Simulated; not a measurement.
# Which arrangement of a defect in zincblende InP is lowest?

Calculated with an electronic-structure code (density functional theory, PAW, plane waves); no spin–orbit coupling unless a column names it. Supercell In32P33, charge +1, a = 11.756 Å, b = 11.756 Å, c = 11.756 Å, α = 90.00°, β = 90.00°, γ = 90.00°, the single k point (¼, ¼, ¼) without its symmetry partners. All starts hold the same atoms, so total energies compare directly. Each was relaxed with PBEsol in a fixed cell; other functionals are single points on PBEsol atoms.

Starts (places in fractions of the cell):
- start 1: an added P started as a split pair with an In atom at (0.500, 0.500, 0.500)
- start 2: P started midway between two neighbours at (0.562, 0.562, 0.562)
- start 3: an added P started as a split pair with a P atom at (0.625, 0.625, 0.625)
- start 4: P started on an In site and In started in the widest void, 2.55 Å apart on the ideal sites at (0.500, 0.500, 0.500; 0.375, 0.375, 0.375)
- start 5: P started in the widest void at (0.375, 0.375, 0.375)
- start 6: P started at a second open point at (0.500, 0.500, 0.750)

Task: Which start is likely to end lowest, and by about how much?

Result: PBEsol: start 5, start 6 (one structure), by 0.20 eV over the next; HSE06: start 1, by 0.07 eV over the next.

| start | PBEsol energy above the lowest (eV) | HSE06 energy above the lowest (eV) | moment (μB; PBEsol, HSE06) | nearest atoms at the end (Å) |
| --- | --- | --- | --- | --- |
| start 1 | 0.20 | 0.00 | 0 (no spin) | P 2.21, P 2.26, In 2.44, In 3.04 |
| start 2 | 0.27 | 0.31 | 0 (no spin) | P 2.32, In 2.54, In 2.62, In 2.74 |
| start 3 | 0.67 | 0.58 | 0 (no spin) | P 2.09, In 2.54, In 2.87, In 2.87 |
| start 4 | 2.01 | 2.54 | 0 (no spin) | P 2.46, P 2.48, P 2.48, In 2.53 |
| start 5 | 0.00 | 0.07 | 0 (no spin) | P 2.31, P 2.31, P 2.31, In 2.76 |
| start 6 | 0.00 | 0.07 | 0 (no spin) | P 2.31, P 2.31, P 2.31, In 2.75 |

The functionals disagree on the lowest. By HSE06 the Boltzmann weight of the second against the lowest is about 0.4 at 1000 K, before site counts and vibrations. In start 2, start 5 an atom moved over 1.2 Å, so the end is another structure than the start's name says.

Nearest atoms count from the first placed atom, else from the first vacant site. Each end is a point of small forces, not tested as a minimum, and a lower structure may exist that no start reached.

Time and hardware: 12 timed runs behind this (inputs of 65 atoms) took 14 to 60 s of wall time each (median 36 s), on one NVIDIA H100 GPU, with 4 threads of AMD EPYC 7R13. Among them: PBEsol relaxation (5 runs), 14 to 22 s each; HSE06 single point (6 runs), 49 to 60 s each. Launch command: `dft run in.yaml --threads 4 --pin off --max-ram 38950MiB --runs-dir r --events-out ev --progress --plain --backend cuda --devices 0, --max-vram 37GiB`. This isn't a like-for-like benchmark. The hosts were shared, so the times are rough. The program was a development build.
